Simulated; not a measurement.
LuTlS2 (R-3m) from a database of computed structures, relaxed with r2SCAN+rVV10, was run in a PAW code under altered settings. All numbers are computed, without spin polarisation but where a row says otherwise.

```xyz
4
Lattice="1.9489 1.1252 7.4722 -1.9489 1.1252 7.4722 0.0000 -2.2504 7.4722" Properties=species:S:1:pos:R:3 pbc="T T T"
Lu    0.0000    0.0000    0.0000
Tl    0.0000    0.0000   11.2084
S     0.0000    0.0000   16.4088
S     0.0000    0.0000    6.0079
```

The base run's other keys:
```yaml
kpoints:
  mp_grid: { grid: [4, 4, 4] }
hamiltonian:
  xc: hse06
scf:
  occupations: { method: fixed }
  n_extra_bands: 5
```

It takes 18 iterations with 1933 plane waves at 420 eV and 13 k points, and leaves a mean stress of +1.82 GPa. The gap over this mesh is 1.716 eV. It ran on 4 threads of AMD EPYC 9R45 96-Core Processor (Zen 5) (shared host).

Outcomes, with energy and stress as changes against the base:
```csv
setting,outcome,ΔF (meV/atom),Δ mean stress (GPa),gap on the mesh (eV),iterations,wall time
"PBE hybrid, exx coeff 0.4, omega 0.2078 1/Å",converged,–,-0.2,2.076,23,16 s
"PBE hybrid, exx coeff 0.35, omega 0.2078 1/Å",converged,–,-0.1,1.954,19,16 s
"PBE hybrid, exx coeff 0.35, omega 0.1 1/Å",converged,–,-0.2,2.352,21,16 s
"PBE hybrid, exx coeff 1.5, unscreened",refused,–,–,–,–,0.02 s
scf.occupations: gaussian 0.5,converged,0.0,0.0,1.715,27,16 s
```
A dash marks a value that wasn't obtained or can't be compared. Stress is positive in compression. The base took 15 s.

- PBE hybrid, exx coeff 0.4, omega 0.2078 1/Å. That is 40 % exact exchange, screened with ω = 0.2078 1/Å, against HSE06's 25 % screened at 0.208 1/Å. The mean stress moves by -0.2 GPa and the gap on the mesh by +0.361 eV (to 2.076). Totals of different functionals aren't comparable.
- PBE hybrid, exx coeff 0.35, omega 0.2078 1/Å. That is 35 % exact exchange, screened with ω = 0.2078 1/Å, against HSE06's 25 % screened at 0.208 1/Å. The mean stress moves by -0.1 GPa and the gap on the mesh by +0.239 eV (to 1.954). Totals of different functionals aren't comparable.
- PBE hybrid, exx coeff 0.35, omega 0.1 1/Å. That is 35 % exact exchange, screened with ω = 0.1 1/Å, against HSE06's 25 % screened at 0.208 1/Å. The mean stress moves by -0.2 GPa and the gap on the mesh by +0.636 eV (to 2.352). Totals of different functionals aren't comparable. The program warns that on this mesh the truncation of the exchange isn't bounded, so part of the change can be an error of the mesh.
- PBE hybrid, exx coeff 1.5, unscreened. The input is refused before any iteration. Error: invalid value for `hamiltonian.xc.exx.coeff`: must be finite and in (0, 1]; got 1.5

Within 1 meV an atom, 0.1 GPa and 0.005 eV of the base stay: scf.occupations: gaussian 0.5.

Spin-orbit coupling is left out; in compounds of Pb, Bi, Tl or Hg it can lower a gap by up to about 1 eV, split its edges or invert the bands.

The program warns that its thresholds are loose for a hybrid's stress.
